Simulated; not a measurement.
antifluorite-structured Th2Te

Computed with an electronic-structure code (plane waves, PAW, 420 eV cutoff): PBEsol, scalar-relativistic, no spin polarisation, 8×8×8 k-mesh, Gaussian smearing of 0.05 eV; PAW files: the program's generated set soft_2.

Space group Fm-3m (No. 225). a = 7.343 Å, b = 7.343 Å, c = 7.343 Å, α = 90.00°, β = 90.00°, γ = 90.00°
```csv
atom,site,symmetry,x,y,z
Th,8c,-43m,0.2500,0.7500,0.7500
Te,4a,m-3m,0.0000,0.0000,0.0000
```

This is a trial structure made by placing the elements on a prototype's sites, so it needn't be the stable form.

The cell above was scaled in volume, its shape and atoms being fixed by the lattice's symmetry. Energies are counted from the cell above.

Cell and atoms are those of this level's equilibrium.

| V (Å³/atom) | ΔE (meV/atom) | P (GPa) |
| --- | --- | --- |
| 31.67 | 12.3 | 3.2 |
| 32.33 | 2.8 | 1.5 |
| 32.99 | 0.0 | -0.1 |
| 33.65 | 3.2 | -1.5 |
| 34.31 | 11.9 | -2.7 |

**Question.** What do the points give for the equilibrium volume, the bulk modulus and its pressure derivative (third-order Birch–Murnaghan)?

**Answer.** V0 = 32.95 Å³/atom, B0 = 74 GPa, B0′ = 4.3.

B0·V0 = 73.6 GPa × 32.95 Å³ = 15.15 eV/atom sets the scale: near the minimum ΔE ≈ ½ B0 V0 x², with x = V/V0 − 1, and a pressure of 0.7 GPa squeezes the volume by about 1 %. At the ends of the curve: x = −3.9 % predicts 11.5 meV/atom and the run gives 12.3; x = +4.1 % predicts 12.8 meV/atom and the run gives 11.9. The curve is steeper than the parabola on the compressed side and flatter on the expanded side: the bulk modulus rises with pressure.

Scalar-relativistic only: spin–orbit splittings of the heavy atoms' levels are missing. The run is a metal.

Cost: 5 of the runs behind this (PBEsol single point; inputs of 3 atoms) took 1.5 to 5.9 s of wall time each (median 1.6 s), on 4 threads of Arm Neoverse V1. Launch command: `dft run input.yaml --threads 4 --pin off --max-ram 4096MiB --backend cpu --events-out ev --progress --plain --runs-dir out`. The hosts were shared with other jobs. The program was a development build.
